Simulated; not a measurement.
Starting cell, NaNbO$_{3}$ (cubic perovskite):

```yaml
crystal:
  lattice:
    - [7.88850, 0.00000, 0.00000]
    - [3.94425, 3.94425, 0.00000]
    - [3.94425, 0.00000, 3.94425]
  atoms:
    - { symbol: Na, position: [0.00000, 0.00000, 0.00000] }
    - { symbol: Na, position: [0.50000, 0.00000, 0.00000] }
    - { symbol: Nb, position: [0.75000, 0.50000, 0.50000] }
    - { symbol: Nb, position: [0.25000, 0.50000, 0.50000] }
    - { symbol: O, position: [0.50000, 0.50000, 0.50000] }
    - { symbol: O, position: [0.00000, 0.50000, 0.50000] }
    - { symbol: O, position: [0.00000, 0.50000, 0.00000] }
    - { symbol: O, position: [0.50000, 0.50000, 0.00000] }
    - { symbol: O, position: [0.00000, 0.00000, 0.50000] }
    - { symbol: O, position: [0.50000, 0.00000, 0.50000] }
```

The atoms are displaced by Q × the pattern below (from a DFPT mode at R = (0.5, 0.5, 0.5), largest move 1; Q in Å), at fixed cell. It is one choice among 3 degenerate patterns. (q is in reciprocal vectors of the primitive cell; the cell shown is doubled to hold the pattern.)

```json
[
 {"atom": "O7", "x": "0.000", "y": "1.000", "z": "0.000"},
 {"atom": "O8", "x": "0.000", "y": "-1.000", "z": "0.000"},
 {"atom": "O9", "x": "0.000", "y": "0.000", "z": "-1.000"},
 {"atom": "O10", "x": "0.000", "y": "0.000", "z": "1.000"}
]
```

Atoms not listed stay in place.

Level of theory: PBEsol (plane waves to 420 eV, PAW, scalar-relativistic). k mesh 8×8×8 (Γ-centred), Fermi-Dirac smearing 0.05 eV. Energies are smeared free energies. NaNbO3 is run without spin polarisation. NaNbO3 was relaxed with its symmetry unable to fall. This is a high-temperature form of NaNbO3. The zero of ΔE is the undisplaced structure.

```
Q (Å)   ΔE (meV/cell)
------  -------------
-0.660            805
-0.550            267
-0.440              4
-0.330            -78
-0.220            -62
-0.110            -20
0.000               0
0.110             -20
0.220             -62
0.330             -78
0.440               4
0.550             267
0.660             805
```

Task: Is this a single well or a double well?

Result: A double well: the undisplaced structure is a maximum between two minima.

Task: By a smooth curve through the points, how far does the most displaced atom move to reach the deepest minimum?

Result: 0.31 Å from zero.

Task: By a smooth curve, how deep is the well, measured from the undisplaced structure?

Result: 80 meV/cell, cell held fixed.

(A displaced cell: forces are minus the slopes of the energy, force constants its curvatures, and phonons follow from these.)
